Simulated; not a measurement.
Data sheet: Al$_{2}$Au (DFT)

Al₂Au:
```
CELL_PARAMETERS angstrom
     -1.80780     1.80780     3.83206
      1.80780    -1.80780     3.83206
      1.80780     1.80780    -3.83206
ATOMIC_POSITIONS crystal
  Au 0.00000 0.00000 0.00000
  Al 0.33570 0.33570 0.00000
  Al 0.66430 0.66430 0.00000
```

Space group I4/mmm (No. 139), MoSi2 or CaC2 type; conventional cell a = 3.6156 Å, b = 3.6156 Å, c = 7.6641 Å, α = 90.00°, β = 90.00°, γ = 90.00°.

Method: the unnamed program at the PBEsol level (PAW). Geometry: relaxed at this level of theory. Other levels are named where they apply.

Cell and energy:

```
Property                                                      Result
-----------------------------------------------------  -------------
Volume per atom                                             16.70 Å³
Density                                                   8.32 g/cm³
Formation energy from the elements (no fitted shifts)  -0.21 eV/atom
```

Electronic structure:

```
Quantity                                                                    Result
------------------------------------  --------------------------------------------
Electronic character                                             metallic (no gap)
Density of states at the Fermi level  0.30 states/eV per atom (mean over ±0.08 eV)
Gap with spin–orbit coupling                                       none (metallic)
```

Mechanics:

```
Item                                 Result
----------------------------------  -------
Bulk modulus (Birch–Murnaghan fit)  101 GPa
Pressure derivative B′                  5.1
```

Phonons:

```
Quantity                                       Result
-----------------------------  ----------------------
Highest zone-centre frequency                423 cm⁻¹
Zone-centre stability          no imaginary mode at Γ
```

The cell is a constructed one: a structure type filled with these elements; neither database checked (COD, Materials Project) lists it. COD files the formula under space group No. 225, so this cell is another polymorph or a model. Its standing as an ambient phase is unchecked. The cell was relaxed with PBEsol under the symmetry of its start. As this level gives no gap, phonon frequencies hold no LO–TO term and depend on the k-mesh and smearing (Fermi–Dirac, 0.1 eV here). Axis ratios of metals converge slowly with the k-mesh, so a and c are less sure than the volume. The references are the lowest solids computed at this level, not always the standard phases. Scalar-relativistic: spin–orbit coupling is off unless named, which matters more the heavier the elements.

Potentials: the earlier of the program's two PAW sets. The files were generated under PBE; for other functionals the program regenerates the frozen cores, and for LDA and PBEsol the local potential too.
